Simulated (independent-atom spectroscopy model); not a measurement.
Na₅NbO₅: calculated X-ray and electron spectroscopy data

Density 3.122 g/cm³ (from a DFT-relaxed cell); formula mass 288 g/mol; mass fractions Na 39.9 %, Nb 32.3 %, O 27.8 %.

**Photon attenuation.** Calculated by the mixture rule from the Elam, Ravel and Sieber tables (narrow beam).

```tsv
hν (keV)	μ/ρ (cm²/g)	half-value layer (mm)	photo (%)	coherent (%)	incoherent (%)
6.03	136.3	0.0163	98.8	1.2	0.1
30	8.995	0.247	96.0	2.5	1.6
40	4.178	0.531	93.1	3.5	3.4
50	2.315	0.959	89.5	4.3	6.2
59.54	1.473	1.51	85.3	5.0	9.7
300	0.1146	19.4	9.7	3.3	87.0
365	0.1019	21.8	6.3	2.6	91.1
511	0.08526	26.0	3.1	1.6	95.3
578	0.08016	27.7	2.4	1.3	96.2
661.7	0.07494	29.6	1.9	1.1	97.0
```

**Photoelectron survey.** Peak areas are calculated for a homogeneous solid (computed cross sections, dipole angular factors, TPP-2M paths, tabulated binding energies of the elements, no chemical shifts). The TPP-2M gap parameter is set to 0, which shortens the paths if the solid is an insulator. Listed are full shells bound by more than 14 eV, with kinetic energy above 150 eV and area above 1 % of the strongest (a doublet is listed only if both partners pass the cuts on binding and kinetic energy, and then whole if its stronger partner passes 1 %); Auger lines and the 2s levels of N, O and F are left out, and shallow levels are bands in real solids.

Conditions: photon energy 1486.7 eV, 54.7° between source and analyser.

```
binding energy (eV)  assignment  relative intensity
               30.5       Na 2p                 5.7
               30.8    Nb 4p3/2                 4.5
               32.6    Nb 4p1/2                 2.3
               56.4       Nb 4s                 2.3
               63.5       Na 2s                12.2
              202.3    Nb 3d5/2                25.5
              205.0    Nb 3d3/2                17.6
              360.6    Nb 3p3/2                26.8
              376.1    Nb 3p1/2                13.6
              466.6       Nb 3s                10.1
              532.0        O 1s                61.7
             1070.8       Na 1s               100.0
```

**Core-loss edges.** Simulated for a thin specimen: atoms × partial cross section (first Born approximation, Dirac-Hartree-Slater continuum), single scattering, no white lines or giant resonances. Listed are K, p, d and f edges from 35 to 3200 eV; where a pair is split by more than 0.35 of the window only the lower edge is given, and overlap of windows is ignored.

Conditions: 80 keV beam, collection semi-angle 50 mrad, window 100 eV.

```csv
edge (eV),assignment,relative intensity,cross section (b)
202,"Nb M4,5",100.0,62100
361,"Nb M2,3",13.0,8080
532,O K,25.8,3210
1071,Na K,5.6,691
2371,Nb L3,0.31,195
```

**Electron-excited X-ray lines.** Calculated thin-foil intensities (RBEB ionisation, xraylib yields and rates) for an ideal detector. Only a fixed set of main lines is modelled (Kα, Kβ; from Sc Lℓ, Lη, Lα, Lβ1-4,6,15, Lγ1-3; from Gd Mα and Mβ, which are rough), and Siegbahn partners within 80 eV are merged at their weighted mean. Lines under 0.5 % are left out.

Conditions: 300 keV beam, spectrum up to 20 keV.

```
energy (keV)  assignment  relative intensity
       0.525     O Kα1,2                72.0
       1.041    Na Kα1,2               100.0
       1.902       Nb Lℓ                 1.2
       2.166    Nb Lα1,2                31.2
       2.257      Nb Lβ1                11.2
       2.329    Nb Lβ3,4                 2.5
       2.367   Nb Lβ2,15                0.76
      16.521      Nb Kα2                 5.5
      16.615      Nb Kα1                10.6
      18.617    Nb Kβ1,3                 2.7
```
